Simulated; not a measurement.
A starting guess for Te:

```
CELL_PARAMETERS angstrom
      4.45600     0.00000     0.00000
     -2.22800     3.85901     0.00000
      0.00000     0.00000     5.92100
ATOMIC_POSITIONS crystal
  Te 0.26360 0.00000 0.33333
  Te 0.00000 0.26360 0.66667
  Te 0.73640 0.73640 0.00000
```

What pressure and largest force component does plane-wave PAW r²SCAN find here?

1.6 GPa and 0.06 eV/Å.

Cell and atoms are relaxed under the start's symmetry. What changes?

The volume grows by 7.4 % and the energy changes by -9 meV/atom; space group P3_121. Structure at the end of this first relaxation, on a coarse k-mesh:
```
CELL_PARAMETERS angstrom
      4.62457     0.00000     0.00000
     -2.31228     4.00499     0.00000
      0.00000     0.00000     5.90317
ATOMIC_POSITIONS crystal
  Te 0.25336 0.00000 0.33333
  Te 0.00000 0.25336 0.66667
  Te 0.74664 0.74664 0.00000
```

The cell was relaxed with r²SCAN under the symmetry of its start. A crystal of weakly bound chains computed without a dispersion correction: the cell and the soft elastic constants depend strongly on that. Scalar-relativistic: spin–orbit coupling is off unless named, which matters more the heavier the elements.

Potentials: the earlier of the program's two PAW sets. The files were generated under PBE; for other functionals the program regenerates the frozen cores, and for LDA and PBEsol the local potential too.
